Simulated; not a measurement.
How much do the gradients of Nb2Si2SO12 depend on the method?

Cell: a computed structure from the Materials Project (it need not be an observed phase).

Space group Cc (No. 9); a = 15.4831, b = 8.9227, c = 9.2841 Å, β = 124.41°.

| site | Wyckoff | site symmetry | x | y | z |
| --- | --- | --- | --- | --- | --- |
| Nb1 | 4a | 1 | 0.3879 | 0.2514 | 0.9265 |
| Nb3 | 4a | 1 | 0.6033 | 0.7665 | 0.0732 |
| Si5 | 4a | 1 | 0.4958 | 0.9646 | 0.2484 |
| Si6 | 4a | 1 | 0.8581 | 0.8909 | 0.2500 |
| S | 4a | 1 | 0.1415 | 0.8951 | 0.2492 |
| O11 | 4a | 1 | 0.4287 | 0.0733 | 0.0799 |
| O12 | 4a | 1 | 0.5508 | 0.3236 | 0.0915 |
| O13 | 4a | 1 | 0.3616 | 0.3608 | 0.0792 |
| O17 | 4a | 1 | 0.5727 | 0.9302 | 0.9213 |
| O18 | 4a | 1 | 0.4643 | 0.6800 | 0.9211 |
| O19 | 4a | 1 | 0.1423 | 0.1291 | 0.9060 |
| O23 | 4a | 1 | 0.4268 | 0.1432 | 0.7871 |
| O24 | 4a | 1 | 0.8575 | 0.9293 | 0.7859 |
| O25 | 4a | 1 | 0.2366 | 0.1759 | 0.7711 |
| O29 | 4a | 1 | 0.5737 | 0.8588 | 0.2230 |
| O30 | 4a | 1 | 0.1461 | 0.0570 | 0.2225 |
| O31 | 4a | 1 | 0.7523 | 0.8120 | 0.2141 |

One atom of each set is listed; the run and its k-mesh use a cell of 34 atoms with edges of 8.94, 8.94, 9.28 Å.

First run. The numbers come from a DFT calculation (PBE, plane waves and PAW, scalar-relativistic, 420 eV cutoff, Γ-centred 3×3×3 k-points, Fermi–Dirac smearing 0.02 eV).

```tsv
site	V_zz (10²¹ V/m²)	η
Nb1	21.4	0.07
Nb3	-15.99	0.28
Si5	-1.98	0.14
Si6	1.05	0.31
S	-1.82	0.74
O11	6.16	0.55
O12	15.04	0.06
O13	5.55	0.62
O19	14.40	0.04
O23	5.79	0.57
O24	5.50	0.62
O25	14.99	0.08
O29	6.10	0.28
O30	14.57	0.05
```

Second run. The same atoms and settings, except that the functional is r2SCAN and the cutoff is 500 eV.

Problem. What does the second run give?

Solution. 

```csv
site,V_zz,η,change of V_zz
Nb1,21.5,0.07,+0.16
Nb3,-16.30,0.28,-0.31
Si5,-2.01,0.14,-0.03
Si6,1.05,0.33,0.00
S,-1.88,0.73,-0.06
O11,6.16,0.55,0.00
O12,15.47,0.06,+0.43
O13,5.57,0.63,+0.02
O19,14.82,0.03,+0.42
O23,5.83,0.58,+0.04
O24,5.55,0.62,+0.05
O25,15.48,0.08,+0.49
O29,6.17,0.28,+0.07
O30,15.03,0.04,+0.46
```

The largest change of V_zz is on O25, from 14.99 to 15.48. In per cent, |V_zz| changes by +1 to +2 on Nb, 0 to +1 on Si, +3 on S, 0 to +3 on O (all sites that start above 0.5). The table leaves out 3 of the 17 sites, with |V_zz| up to 6.19; their tensors move by 0.10 at most along any direction. The statements above cover all sites.

Without spin–orbit coupling (the program notes it for Nb) the gradients can shift by some per cent, and by up to a factor of two, as the program warns.
For the first run: The largest force is 0.6 eV/Å, so the atoms aren't at the calculated equilibrium and relaxing them would move these values.
For the second run: At this cell the r2SCAN pressure is -6 GPa, so with r2SCAN the cell would shrink if it were relaxed. The entry's cell may itself be off. The largest force is 0.6 eV/Å, so the atoms aren't at the calculated equilibrium and relaxing them would move these values.

Timing: of two timed runs behind this (inputs of 34 atoms), the shorter took 3.4 min of wall time and the longer 6.4 min, on one thread of Arm Neoverse V1. Launch command: `dft run input.yaml --threads 1 --pin off --max-ram 2560MiB --backend cpu --events-out ev --progress --plain --runs-dir out`. The hosts were shared, and the program was a development build.
